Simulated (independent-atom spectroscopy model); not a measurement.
**Cu₂NiSnO₄: electron backscattering and penetration**

Material: Cu₂NiSnO₄, density 6.068 g/cm³ (from a DFT-relaxed cell). Monte Carlo simulation with 6000 electron tracks, free-atom Dirac elastic cross sections and the Joy-Luo stopping power; no straggling, secondaries or channelling.

Beam tilt 60° from the normal.

```
beam (keV)  backscatter coefficient  mean exit energy / beam energy  depth holding 99 % of tracks (nm)  median deposition depth (nm)  radius holding 90 % of exits (nm)
         3                     0.48                            0.73                                 64                            15                                 41
         5                     0.48                            0.75                                140                            35                                 92
        50                     0.52                            0.79                               6200                          1700                               3900
```

Run: 1.2 s of CPU time on 1 thread of Intel(R) Xeon(R) Processor @ 2.60GHz (shared host), peak memory 0.87 GiB.
